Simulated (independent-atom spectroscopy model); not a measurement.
**X-ray reflectivity of La / Rh / GaAs**

Model calculation of the specular X-ray reflectivity by Parratt recursion with Névot-Croce roughness and Henke factors; no beam divergence or background; θ is the grazing angle of incidence, not 2θ. Photon energy 10000 eV; layers from the top.

```
layer  density (g/cm³)  thickness (nm)  roughness of its top (nm)
   La             5.74            1.65                       0.32
   Rh            10.56            6.51                       0.28
 GaAs             5.32       substrate                       0.64
```

```csv
θ (°),log₁₀ R
0.1,-0.02
0.15,-0.04
0.2,-0.05
0.25,-0.11
0.3,-0.23
0.35,-0.41
0.4,-0.67
0.45,-1.05
0.5,-1.56
0.55,-2.30
0.6,-3.38
0.65,-2.94
0.7,-2.68
0.75,-2.67
0.8,-2.81
0.85,-3.07
0.9,-3.44
0.95,-3.90
1,-4.24
1.05,-4.25
1.1,-4.27
1.15,-4.47
1.2,-4.97
1.25,-6.49
1.3,-5.02
1.35,-4.50
1.4,-4.26
1.45,-4.17
1.5,-4.17
1.55,-4.24
1.6,-4.35
1.65,-4.48
1.7,-4.57
1.75,-4.59
1.8,-4.56
1.85,-4.54
1.9,-4.54
1.95,-4.57
2,-4.63
2.05,-4.72
2.1,-4.82
2.15,-4.92
2.2,-5.00
2.25,-5.06
2.3,-5.12
2.35,-5.19
2.4,-5.26
2.45,-5.35
2.5,-5.46
2.55,-5.58
2.6,-5.71
2.65,-5.84
2.7,-5.97
2.75,-6.11
2.8,-6.25
2.85,-6.40
2.9,-6.57
2.95,-6.76
3,-6.98
3.05,-7.22
```

The reflectivity stays below one half from 0.35° on. Away from its ends the grid shows 3 minima deeper than 0.02 in log₁₀ R, and log₁₀ R is -7.2 at 3.05°.
